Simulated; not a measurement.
Input:

Input:
```yaml
crystal:
  lattice:
    - [2.2626787052, 0.0, 0.0]
    - [-1.1313393526, 1.9595372393, 0.0]
    - [0.0, 0.0, 3.5666992906]
  atoms:
    - { symbol: Be, position: [0.3333333333, 0.6666666667, 0.75] }
    - { symbol: Be, position: [0.6666666667, 0.3333333333, 0.25] }
kpoints:
  mp_grid: { grid: [21, 21, 12] }
  band_path:
    path:
      - [[0.0, 0.0, 0.0], [0.5, 0.0, 0.0], [0.3333333333, 0.3333333333, 0.0], [0.0, 0.0, 0.0], [0.0, 0.0, 0.5], [0.5, 0.0, 0.5], [0.3333333333, 0.3333333333, 0.5], [0.0, 0.0, 0.5]]  # Γ-M-K-Γ-A-L-H-A
      - [[0.5, 0.0, 0.5], [0.5, 0.0, 0.0]]  # L-M
      - [[0.3333333333, 0.3333333333, 0.5], [0.3333333333, 0.3333333333, 0.0]]  # H-K
    npoints: 12
basis: { xc_grid: 2 }
hamiltonian:
  xc: pbe
  pseudopotentials: { kind: paw }
scf:
  n_extra_bands: 8
  convergence: { dr2_threshold: 0.0000000001 }
  occupations: { method: gaussian, width: 0.1 }
checkpoint: { write: metal.run }
output:
  forces: true
  stress: true
  eigenvalues: true
  cutoff_correction: 700 eV
  dos:
    e_range: [-15.0, 12.0]
    de: 0.05
    nscf_kmesh: { grid: [31, 31, 17] }
    projected: { site_lists: { cell: [Be] } }
```

Output (shortened):

```
Pseudopotential: Be, paw, valence charge 2
Functional definition: PBE
Crystal: 2 atoms, lattice volume = 15.814 Å³
Basis set: ecut = 420 eV, 311 PW (Γ), exchange–correlation on 32×32×48 points (8 copies of the dense FFT grid, shifted against one another)
Bands: 10, of which v1, the nominal top of the filled ones, is band 2 counted from 1 (1 counted from 0)
Symmetry: 24 space group operations
Space group: P63/mmc (ITA 194), of the structure as read, at distance tolerance 2.5e-5 Å
k-points: 336 of 5292
SCF iter   1: F=—  HF=-185.524301 eV  |F-HF|=—  |Δ(HF+E_count)|=         —  Δρ=1.26e-3  dr2=1.71e-4  ethr=1.77e-3  ⟨swp⟩=5.3  Hψ=22359  notcnv=0  defer=524
preconditioner: auto → none
SCF iter   2: F=—  HF=-185.524294 eV  |F-HF|=—  |Δ(HF+E_count)|=   6.75e-6  Δρ=7.79e-4  dr2=6.76e-5  ethr=4.27e-6  ⟨swp⟩=1.3  Hψ=6173  notcnv=0  defer=531
SCF iter   3: F=—  HF=-185.524341 eV  |F-HF|=—  |Δ(HF+E_count)|=   4.66e-5  Δρ=2.88e-5  dr2=7.30e-8  ethr=1.69e-6  ⟨swp⟩=1.0  Hψ=2705  notcnv=0  defer=531
SCF iter   4: F=—  HF=-185.524341 eV  |F-HF|=—  |Δ(HF+E_count)|=   5.28e-7  Δρ=3.00e-6  dr2=8.66e-10  ethr=1.83e-9  ⟨swp⟩=2.0  Hψ=3360  notcnv=0  defer=531
iter 5 did not close the SCF: its close was put off for the readings that it lacked (scf_convergence_deferred on its scf_iter line)
SCF iter   5: F=-185.524341 eV  HF=-185.524341 eV  |F-HF|=1.00e-11  |Δ(HF+E_count)|=  9.75e-11  Δρ=5.25e-7  dr2=1.79e-11  ethr=2.17e-11  ⟨swp⟩=1.0  Hψ=2715  notcnv=0  defer=531
SCF iter   6: F=-185.524341 eV  HF=-185.524341 eV  |F-HF|=2.84e-14  |Δ(HF+E_count)|=  1.09e-11  Δρ=1.53e-8  dr2=1.56e-14  ethr=1.00e-12  ⟨swp⟩=5.7  Hψ=13663  notcnv=0
SCF 1 converged in 6 iterations: F = -185.524341 eV  dr2 = 1.56e-14
NSCF: frozen V_eff on 111 k-points
NSCF: frozen V_eff on 864 k-points
SCF converged after 6 iterations
Free energy (F): -185.524341 eV
Harris-Foulkes:  -185.524341 eV  (|F-HF|=2.84e-14)
Internal energy: -185.522802 eV  (E = F + TS)
E sigma→0 (E₀):  -185.523572 eV
Entropy (-TS):   -0.001538 eV (-0.769 meV/atom)
Estimated correction to a cutoff of 700 eV: -0.000453 eV
Fermi energy:    8.166606 eV
--- Per-component energies (eV) ---
  E_band       = 12.281635
  E_kinetic    = 42.090533
  E_local      = 5.669883  (includes V_loc(G=0)·N_el)
  E_nonlocal   = 8.872905
  E_hartree    = 0.081663
  E_xc         = -39.603046
  E_vxc        = -41.662659  (∫ρ·V_xc dr)
  E_paw        = -119.148150  (= ΣΔE_a)
  E_vpaw       = -2.852352  (= ΣTr[D̂ρ^β])
  E_aug_tail   = -0.000001  (compensation charges beyond the density's cutoff)
  E_ewald      = -83.486589
  E_smearing   = -0.001538  (= −TS)
  E_closure    = 0.000000  (closes the sum)
  Σ components = -185.524341   (vs F -185.524341, Δ=0.00e0)
  [band-id]    e_kinetic+e_local+e_nonlocal+2·e_hartree+e_vxc+e_vpaw+e_augmentation_tail = 12.281635   (vs E_band 12.281635, Δ=-5.47e-9)
--- Forces (eV/Å), atoms counted from 1 ---
  atom   1  Be     0.00000000     0.00000000     0.00000000
  atom   2  Be     0.00000000     0.00000000     0.00000000
  max |Σ_I F_I| component: 3.70e-17 eV/Å
--- Stress (GPa, compression-positive) ---
       -0.004499       0.000000       0.000000
        0.000000      -0.004499       0.000000
        0.000000       0.000000      -0.005942
  P = ⅓ Tr σ = -0.0050 GPa (-0.050 kbar)
--- Band table (eV; the first three rows and the last of 336) ---
  k-point 0: bands = ["-3.2227", "3.6737", "9.2180", "24.1356", "24.1356", "26.9826", "26.9826", "29.0255", "35.2196", "36.5229"]
  k-point 1: bands = ["-3.1626", "3.3132", "9.7187", "24.1905", "24.1905", "26.9634", "26.9634", "28.5506", "35.5178", "36.2767"]
  k-point 2: bands = ["-2.9823", "2.4865", "10.9644", "24.3522", "24.3522", "26.8958", "26.8958", "27.2726", "35.7465", "35.7465"]
  k-point 335: bands = ["7.0003", "7.0003", "8.4899", "8.4899", "14.4204", "14.4204", "24.3757", "24.3757", "32.2825", "32.2825"]
```

Cost: roughly 10 core-seconds on shared cores.

Space group P6_3/mmc (hcp (Mg type)). The cell was relaxed with PBE under the symmetry of its start.

Potentials: the later of the program's two PAW sets.

The program is a plane-wave DFT code.
